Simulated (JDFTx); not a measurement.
System: Na(0001) (P6_3/mmc bulk; lattice of mp-10172, not re-optimised at this level), 1x1 cell of 4 atoms in 4 planes, area 11.78 Å² a face, 9.4 Å between the outermost planes in a cell 25.4 Å high; k mesh 6×6×1, Fermi width 0.01 Ha, no spin polarisation. This isn't the element's usual form at ambient conditions.

Profiles through the double layer of this slab, charged, in SCCS (g09 parameters), water, 2 M KF; PBE, GBRV ultrasoft potentials, plane waves to 20/100 Ha, JDFTx (a modified build). z is the height above the outermost atoms, φ the plane-averaged electrostatic potential energy of an electron (zero in the bulk liquid), ρ_b the bound charge of solvent and ions, s the cavity shape function (0 in the solid, 1 in the liquid).

| z (Å) | n (e/Å³) | s | φ (eV) | ρ_b (10⁻³ e/Å³) |
|---|---|---|---|---|
| 0.97 | 0.0298 | 0.00 | -1.475 | 0.00 |
| 1.42 | 0.0167 | 0.00 | -0.379 | 0.00 |
| 1.87 | 0.0107 | 0.00 | 0.096 | 0.08 |
| 2.33 | 0.0065 | 0.00 | 0.167 | 2.14 |
| 2.78 | 0.0036 | 0.03 | 0.072 | 5.04 |
| 3.24 | 0.0020 | 0.27 | 0.031 | 2.90 |
| 3.69 | 0.0010 | 0.90 | 0.023 | 1.20 |
| 4.14 | 0.0005 | 1.00 | 0.019 | 0.57 |
| 4.60 | 0.0003 | 1.00 | 0.016 | 0.30 |
| 5.05 | 0.0001 | 1.00 | 0.013 | 0.16 |
| 5.50 | 0.0001 | 1.00 | 0.010 | 0.09 |
| 5.96 | 0.0000 | 1.00 | 0.008 | 0.05 |
| 6.41 | 0.0000 | 1.00 | 0.007 | 0.03 |
| 6.86 | 0.0000 | 1.00 | 0.006 | 0.02 |
| 7.32 | 0.0000 | 1.00 | 0.005 | 0.01 |
| 7.77 | 0.0000 | 1.00 | 0.004 | 0.01 |

Question: Is the electrode positively or negatively charged, and roughly by how much?

Answer: Negatively: σ = -9.2 μC/cm² per face. The liquid's bound charge is of the opposite sign overall, and far from the surface φ decays with the screening length (2.1 Å).
